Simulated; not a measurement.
Input:

Input:
```yaml
crystal:
  lattice:
    - [4.5280384117, 0.0, 0.0]
    - [-2.2640192059, 3.9213962939, 0.0]
    - [0.0, 0.0, 5.0431998665]
  atoms:
    - { symbol: Se, position: [0.218482698, 0.0, 0.8333333333] }
    - { symbol: Se, position: [0.0, 0.218482698, 0.1666666667] }
    - { symbol: Se, position: [0.781517302, 0.781517302, 0.5] }
kpoints:
  mp_grid: { grid: [7, 7, 6] }
  band_path:
    path:
      - [[0.0, 0.0, 0.0], [0.5, 0.0, 0.0], [0.3333333333, 0.3333333333, 0.0], [0.0, 0.0, 0.0], [0.0, 0.0, 0.5], [0.5, 0.0, 0.5], [0.3333333333, 0.3333333333, 0.5], [0.0, 0.0, 0.5]]  # Γ-M-K-Γ-A-L-H-A
      - [[0.5, 0.0, 0.5], [0.5, 0.0, 0.0]]  # L-M
      - [[0.3333333333, 0.3333333333, 0.5], [0.3333333333, 0.3333333333, 0.0]]  # H-K
      - [VBM, CBM]
    npoints: 12
basis: { xc_grid: 2 }
hamiltonian:
  xc: pbe
  pseudopotentials: { kind: paw }
scf:
  n_extra_bands: 8
  convergence: { dr2_threshold: 0.0000000001 }
  occupations: { method: fixed }
checkpoint: { write: static.run }
output:
  forces: true
  stress: true
  eigenvalues: true
  cutoff_correction: 700 eV
  dos:
    e_range: [-15.0, 12.0]
    de: 0.05
    nscf_kmesh: { grid: [11, 11, 8] }
    projected: { site_lists: { cell: [Se] } }
```

Output (shortened):

```
Pseudopotential: Se, paw, valence charge 16
Functional definition: PBE
Crystal: 3 atoms, lattice volume = 89.548 Å³
Basis set: ecut = 420 eV, 1787 PW (Γ), exchange–correlation on 64×64×72 points (8 copies of the dense FFT grid, shifted against one another)
Bands: 32, of which v1, the nominal top of the filled ones, is band 24 counted from 1 (23 counted from 0)
Symmetry: 6 space group operations
Space group: P3121 (ITA 152), of the structure as read, at distance tolerance 4.5e-5 Å
k-points: 40 of 294 (time reversal used)
SCF iter   1: F=—  HF=-16407.236526 eV  |F-HF|=—  |Δ(HF+E_count)|=         —  Δρ=1.06e-3  dr2=5.58e-4  ethr=1.77e-3  ⟨swp⟩=4.8  Hψ=4577  notcnv=0  defer=233
preconditioner: auto → Resta (q_TF=auto, 2.459 Å⁻¹)
SCF iter   2: F=—  HF=-16407.237233 eV  |F-HF|=—  |Δ(HF+E_count)|=   7.07e-4  Δρ=6.57e-4  dr2=2.30e-4  ethr=1.16e-6  ⟨swp⟩=2.0  Hψ=2641  notcnv=0  defer=239
SCF iter   3: F=—  HF=-16407.237569 eV  |F-HF|=—  |Δ(HF+E_count)|=   3.36e-4  Δρ=2.83e-4  dr2=4.27e-5  ethr=4.80e-7  ⟨swp⟩=3.0  Hψ=2231  notcnv=0  defer=239
SCF iter   4: F=—  HF=-16407.237665 eV  |F-HF|=—  |Δ(HF+E_count)|=   9.60e-5  Δρ=5.15e-5  dr2=2.19e-6  ethr=8.89e-8  ⟨swp⟩=2.0  Hψ=1618  notcnv=0  defer=225
SCF iter   5: F=—  HF=-16407.237666 eV  |F-HF|=—  |Δ(HF+E_count)|=   1.15e-6  Δρ=1.02e-5  dr2=1.23e-7  ethr=4.56e-9  ⟨swp⟩=2.0  Hψ=2150  notcnv=0  defer=90
SCF iter   6: F=—  HF=-16407.237666 eV  |F-HF|=—  |Δ(HF+E_count)|=   2.43e-7  Δρ=2.27e-6  dr2=5.63e-9  ethr=2.56e-10  ⟨swp⟩=3.0  Hψ=2150  notcnv=0  defer=90
SCF iter   7: F=—  HF=-16407.237666 eV  |F-HF|=—  |Δ(HF+E_count)|=   1.35e-8  Δρ=7.76e-7  dr2=5.03e-10  ethr=1.17e-11  ⟨swp⟩=2.0  Hψ=1550  notcnv=0  defer=91
SCF iter   8: F=-16407.237666 eV  HF=-16407.237666 eV  |F-HF|=1.46e-11  |Δ(HF+E_count)|=  1.96e-10  Δρ=1.21e-7  dr2=1.35e-11  ethr=1.00e-12  ⟨swp⟩=10.6  Hψ=7300  notcnv=0
SCF 1 converged in 8 iterations: F = -16407.237666 eV  dr2 = 1.35e-11
NSCF: frozen V_eff on 34 k-points
NSCF: frozen V_eff on 34 k-points
NSCF: frozen V_eff on 34 k-points
NSCF: frozen V_eff on 11 k-points
NSCF: frozen V_eff on 21 k-points
NSCF: frozen V_eff on 18 k-points
NSCF: frozen V_eff on 11 k-points
NSCF: frozen V_eff on 21 k-points
NSCF: frozen V_eff on 10 k-points
NSCF: frozen V_eff on 7 k-points
NSCF: frozen V_eff on 3 k-points
NSCF: frozen V_eff on 8 k-points
NSCF: frozen V_eff on 3 k-points
NSCF: frozen V_eff on 10 k-points
NSCF: frozen V_eff on 7 k-points
NSCF: frozen V_eff on 3 k-points
NSCF: frozen V_eff on 8 k-points
NSCF: frozen V_eff on 3 k-points
NSCF: frozen V_eff on 10 k-points
NSCF: frozen V_eff on 7 k-points
NSCF: frozen V_eff on 3 k-points
NSCF: frozen V_eff on 8 k-points
NSCF: frozen V_eff on 3 k-points
NSCF: frozen V_eff on 124 k-points
NSCF: frozen V_eff on 110 k-points
SCF converged after 8 iterations
Free energy (F): -16407.237666 eV
Harris-Foulkes:  -16407.237666 eV  (|F-HF|=1.46e-11)
Internal energy: -16407.237666 eV  (E = F + TS)
E sigma→0 (E₀):  -16407.237666 eV
Estimated correction to a cutoff of 700 eV: -0.001694 eV
Fermi energy:    5.640680 eV
--- Per-component energies (eV) ---
  E_band       = -1275.394330
  E_kinetic    = 350.218238
  E_local      = -8070.384637  (includes V_loc(G=0)·N_el)
  E_nonlocal   = -1783.258500
  E_hartree    = 3933.276197
  E_xc         = -310.041163
  E_vxc        = -290.913685  (∫ρ·V_xc dr)
  E_paw        = -5736.078320  (= ΣΔE_a)
  E_vpaw       = 652.393456  (= ΣTr[D̂ρ^β])
  E_aug_tail   = -0.001785  (compensation charges beyond the density's cutoff)
  E_ewald      = -4790.967696
  E_smearing   =  0.000000  (= −TS)
  E_closure    = 0.000000  (closes the sum)
  Σ components = -16407.237666   (vs F -16407.237666, Δ=0.00e0)
  [band-id]    e_kinetic+e_local+e_nonlocal+2·e_hartree+e_vxc+e_vpaw+e_augmentation_tail = -1275.394518   (vs E_band -1275.394330, Δ=-1.88e-4)
--- Forces (eV/Å), atoms counted from 1 ---
  atom   1  Se     0.00003197     0.00000000     0.00000000
  atom   2  Se    -0.00001599     0.00002769     0.00000000
  atom   3  Se    -0.00001599    -0.00002769     0.00000000
  max |Σ_I F_I| component: 5.49e-17 eV/Å
--- Stress (GPa, compression-positive) ---
       -0.001453       0.000000       0.000000
        0.000000      -0.001453       0.000000
        0.000000       0.000000       0.000913
  P = ⅓ Tr σ = -0.0007 GPa (-0.007 kbar)
--- Band table (eV; the first three rows and the last of 40) ---
  k-point 0: bands = ["-42.4379", "-42.4379", "-42.4048", "-42.3989", "-42.3989", "-42.3565", "-42.2172", "-42.2124", "-42.2124", "-42.1664", "-42.1664", "-42.1632", "-42.1331", "-42.1093", "-42.1093", "-9.7058", "-5.8934", "-5.8934", "1.9317", "1.9317", …
  k-point 1: bands = ["-42.4468", "-42.4275", "-42.4054", "-42.4021", "-42.3938", "-42.3592", "-42.2171", "-42.2138", "-42.2110", "-42.1673", "-42.1655", "-42.1633", "-42.1318", "-42.1133", "-42.1064", "-9.5821", "-6.8985", "-4.9348", "1.5754", "2.1574", …
  k-point 2: bands = ["-42.4528", "-42.4180", "-42.4074", "-42.4041", "-42.3864", "-42.3667", "-42.2167", "-42.2150", "-42.2100", "-42.1679", "-42.1647", "-42.1636", "-42.1283", "-42.1182", "-42.1047", "-9.2160", "-7.8343", "-4.1952", "1.1800", "2.3266", …
  k-point 39: bands = ["-42.4548", "-42.4112", "-42.4112", "-42.4047", "-42.3767", "-42.3767", "-42.2161", "-42.2161", "-42.2096", "-42.1684", "-42.1639", "-42.1639", "-42.1239", "-42.1238", "-42.1032", "-8.3546", "-8.3164", "-4.7175", "0.3266", "1.2211", …
```

Cost: roughly 60 core-seconds on shared cores.

Space group P3_121 (trigonal Se type). Symmetry was held in the PBE relaxation. A crystal of weakly bound chains computed without a dispersion correction: the cell and the soft elastic constants depend strongly on that. Spin–orbit coupling is left out wherever it is not named.

Potentials: the later of the program's two PAW sets.

The program is a plane-wave DFT code.
